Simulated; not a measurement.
A relaxation computed with an electronic-structure code, from input to last step.

```yaml
crystal:
  lattice:
    - [4.0458002294, 0.0, 0.0]
    - [-2.0229001147, 3.5037657773, 0.0]
    - [0.0, 0.0, 3.1940531338]
  atoms:
    - { symbol: Na, position: [0.0, 0.0, 0.0] }
    - { symbol: Ru, position: [0.3333333333, 0.6666666667, 0.5] }
    - { symbol: Ru, position: [0.6666666667, 0.3333333333, 0.5] }
basis:
  ecutwfc: 420
kpoints:
  mp_grid: { grid: [6, 6, 6] }
hamiltonian:
  xc: pbe
scf:
  occupations: { method: gaussian, width: 0.1 }
  lower_state_search: "off"
output:
  forces: true
  stress: true
  eigenvalues: true
relax:
  adjacent_minimum: "off"
  f_tol: 0.04
  max_steps: 70
  cell: { stress_tol: 0.4 }
```

```bash
dft run input.yaml --threads 1 --pin off --max-ram 2560MiB --backend cpu --events-out ev --progress --plain --runs-dir out
```

All numbers below come from DFT PBE, scalar-relativistic, plane waves, PAW.

Of 12 frames 9 are shown, positions in Å and forces in eV/Å; the SCF threshold varies from step to step. Steps run on the plane waves of an earlier cell, with a Pulay correction in the pressure. The basis is chosen afresh for the last frame, the zero of the energies, and at times for earlier ones too; energy and pressure step there, also at an unchanged geometry. Here that happened at step 9 (-5 meV/atom, 0.8 GPa); the frames before carry an error of that size.

```xyz
3
Lattice="4.0458 0.0000 0.0000 -2.0229 3.5038 0.0000 0.0000 0.0000 3.1941" Properties=species:S:1:pos:R:3:forces:R:3 pbc="T T T" step=1 free_energy_over_end_meV_per_atom=296.84 pressure_GPa=21.28
Na    0.0000    0.0000    0.0000    0.0000    0.0000    0.0000
Ru    0.0000    2.3358    1.5970    0.0000    0.0000    0.0000
Ru    2.0229    1.1679    1.5970    0.0000    0.0000    0.0000
3
Lattice="4.2433 0.0000 0.0000 -2.1216 3.6748 0.0000 0.0000 0.0000 3.2187" Properties=species:S:1:pos:R:3:forces:R:3 pbc="T T T" step=2 free_energy_over_end_meV_per_atom=152.92 pressure_GPa=1.11
Na    0.0000    0.0000    0.0000    0.0000    0.0000    0.0000
Ru    0.0000    2.4499    1.6094    0.0000    0.0000    0.0000
Ru    2.1216    1.2249    1.6094    0.0000    0.0000    0.0000
3
Lattice="4.3083 0.0000 0.0000 -2.1541 3.7311 0.0000 0.0000 0.0000 3.0629" Properties=species:S:1:pos:R:3:forces:R:3 pbc="T T T" step=3 free_energy_over_end_meV_per_atom=119.49 pressure_GPa=-0.14
Na    0.0000    0.0000    0.0000    0.0000    0.0000    0.0000
Ru    0.0000    2.4874    1.5315    0.0000    0.0000    0.0000
Ru    2.1541    1.2437    1.5315    0.0000    0.0000    0.0000
3
Lattice="4.4225 0.0000 0.0000 -2.2112 3.8300 0.0000 0.0000 0.0000 2.7562" Properties=species:S:1:pos:R:3:forces:R:3 pbc="T T T" step=5 free_energy_over_end_meV_per_atom=34.92 pressure_GPa=0.88
Na    0.0000    0.0000    0.0000    0.0000    0.0000    0.0000
Ru    0.0000    2.5533    1.3781    0.0000    0.0000    0.0000
Ru    2.2112    1.2767    1.3781    0.0000    0.0000    0.0000
3
Lattice="4.4651 0.0000 0.0000 -2.2326 3.8669 0.0000 0.0000 0.0000 2.6957" Properties=species:S:1:pos:R:3:forces:R:3 pbc="T T T" step=6 free_energy_over_end_meV_per_atom=16.34 pressure_GPa=0.33
Na    0.0000    0.0000    0.0000    0.0000    0.0000    0.0000
Ru    0.0000    2.5780    1.3478    0.0000    0.0000    0.0000
Ru    2.2326    1.2890    1.3478    0.0000    0.0000    0.0000
3
Lattice="4.5446 0.0000 0.0000 -2.2723 3.9357 0.0000 0.0000 0.0000 2.5654" Properties=species:S:1:pos:R:3:forces:R:3 pbc="T T T" step=7 free_energy_over_end_meV_per_atom=6.85 pressure_GPa=1.60
Na    0.0000    0.0000    0.0000    0.0000    0.0000    0.0000
Ru    0.0000    2.6238    1.2827    0.0000    0.0000    0.0000
Ru    2.2723    1.3119    1.2827    0.0000    0.0000    0.0000
3
Lattice="4.5469 0.0000 0.0000 -2.2734 3.9377 0.0000 0.0000 0.0000 2.5897" Properties=species:S:1:pos:R:3:forces:R:3 pbc="T T T" step=8 free_energy_over_end_meV_per_atom=5.90 pressure_GPa=0.02
Na    0.0000    0.0000    0.0000    0.0000    0.0000    0.0000
Ru    0.0000    2.6252    1.2949    0.0000    0.0000    0.0000
Ru    2.2734    1.3126    1.2949    0.0000    0.0000    0.0000
3
Lattice="4.5649 0.0000 0.0000 -2.2825 3.9534 0.0000 0.0000 0.0000 2.5785" Properties=species:S:1:pos:R:3:forces:R:3 pbc="T T T" step=10 free_energy_over_end_meV_per_atom=0.21 pressure_GPa=0.34
Na    0.0000    0.0000    0.0000    0.0000    0.0000    0.0000
Ru    0.0000    2.6356    1.2893    0.0000    0.0000    0.0000
Ru    2.2825    1.3178    1.2893    0.0000    0.0000    0.0000
3
Lattice="4.5828 0.0000 0.0000 -2.2914 3.9688 0.0000 0.0000 0.0000 2.5652" Properties=species:S:1:pos:R:3:forces:R:3 pbc="T T T" step=12 free_energy_over_end_meV_per_atom=0.00 pressure_GPa=0.03
Na    0.0000    0.0000    0.0000    0.0000    0.0000    0.0000
Ru    0.0000    2.6459    1.2826    0.0000    0.0000    0.0000
Ru    2.2914    1.3229    1.2826    0.0000    0.0000    0.0000
```

The start puts this composition into another compound's structure type, which needn't suit it. At the end the space group is P6/mmm (tolerance 0.05 Å).

Time: 22 s on 1 thread of Arm Neoverse V2 (shared host), peak memory 0.31 GiB.

The k mesh is coarse.